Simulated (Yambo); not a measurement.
Absorption of CsICl₂ (space group R-3m, No. 166) with and without the electron-hole interaction (Yambo, PBEsol bands; 4×4×4 mesh, 8 valence and 13 conduction bands, static screening with 68 bands and a 4 Ry block, scissor 2.38 eV, Tamm-Dancoff; field along x). Axes are Cartesian, with cell vectors (Å) (3.11, 1.79, 4.10), (-3.11, 1.79, 4.10), (0.00, -3.59, 4.10).

| E (eV) | Im ε, BSE | Im ε, independent quasiparticles |
|---|---|---|
| 2.15 | 0.02 | 0.02 |
| 2.25 | 0.02 | 0.02 |
| 2.35 | 0.02 | 0.02 |
| 2.45 | 0.02 | 0.02 |
| 2.55 | 0.03 | 0.02 |
| 2.65 | 0.03 | 0.02 |
| 2.75 | 0.03 | 0.02 |
| 2.85 | 0.03 | 0.02 |
| 2.95 | 0.03 | 0.02 |
| 3.05 | 0.03 | 0.02 |
| 3.15 | 0.04 | 0.02 |
| 3.25 | 0.04 | 0.02 |
| 3.35 | 0.04 | 0.02 |
| 3.45 | 0.05 | 0.02 |
| 3.55 | 0.06 | 0.02 |
| 3.65 | 0.07 | 0.03 |
| 3.75 | 0.08 | 0.03 |
| 3.85 | 0.10 | 0.03 |
| 3.95 | 0.14 | 0.03 |
| 4.05 | 0.22 | 0.03 |
| 4.15 | 0.38 | 0.03 |
| 4.25 | 0.60 | 0.04 |
| 4.35 | 0.55 | 0.04 |
| 4.45 | 0.38 | 0.05 |
| 4.55 | 0.25 | 0.05 |
| 4.65 | 0.18 | 0.07 |
| 4.75 | 0.14 | 0.09 |
| 4.85 | 0.12 | 0.12 |
| 4.95 | 0.11 | 0.17 |
| 5.05 | 0.11 | 0.21 |
| 5.15 | 0.11 | 0.26 |
| 5.25 | 0.12 | 0.27 |
| 5.35 | 0.15 | 0.25 |
| 5.45 | 0.19 | 0.24 |
| 5.55 | 0.24 | 0.21 |
| 5.65 | 0.27 | 0.17 |
| 5.75 | 0.33 | 0.16 |
| 5.85 | 0.35 | 0.17 |
| 5.95 | 0.33 | 0.20 |
| 6.05 | 0.35 | 0.25 |
| 6.15 | 0.39 | 0.28 |
| 6.25 | 0.39 | 0.29 |
| 6.35 | 0.38 | 0.26 |
| 6.45 | 0.39 | 0.24 |
| 6.55 | 0.42 | 0.23 |
| 6.65 | 0.51 | 0.22 |
| 6.75 | 0.66 | 0.20 |
| 6.85 | 0.90 | 0.18 |
| 6.95 | 1.39 | 0.17 |
| 7.05 | 2.18 | 0.18 |
| 7.15 | 2.28 | 0.19 |
| 7.25 | 1.87 | 0.22 |
| 7.35 | 1.63 | 0.26 |
| 7.45 | 1.60 | 0.32 |
| 7.55 | 2.13 | 0.45 |
| 7.65 | 2.99 | 0.60 |
| 7.75 | 3.26 | 0.60 |
| 7.85 | 2.79 | 0.53 |
| 7.95 | 2.21 | 0.55 |
| 8.05 | 2.03 | 0.61 |
| 8.15 | 2.37 | 0.75 |
| 8.25 | 3.38 | 1.10 |
| 8.35 | 4.53 | 1.73 |
| 8.45 | 4.18 | 2.35 |
| 8.55 | 3.92 | 2.59 |
| 8.65 | 4.27 | 2.38 |
| 8.75 | 4.44 | 2.33 |
| 8.85 | 3.79 | 2.28 |
| 8.95 | 3.65 | 2.21 |
| 9.05 | 4.13 | 2.28 |

The scissor comes from a G0W0 run whose convergence isn't established. Broadening 0.15 eV. The band window holds all transitions up to 11.5 eV. Fine structure above the onset can come from the mesh.

Without spin-orbit coupling, band edges of such heavy elements can be off by tenths of an eV.

Geometry relaxed with PBEsol; primitive cell a = b = c = 5.4485 Å, α = β = γ = 69.50°.
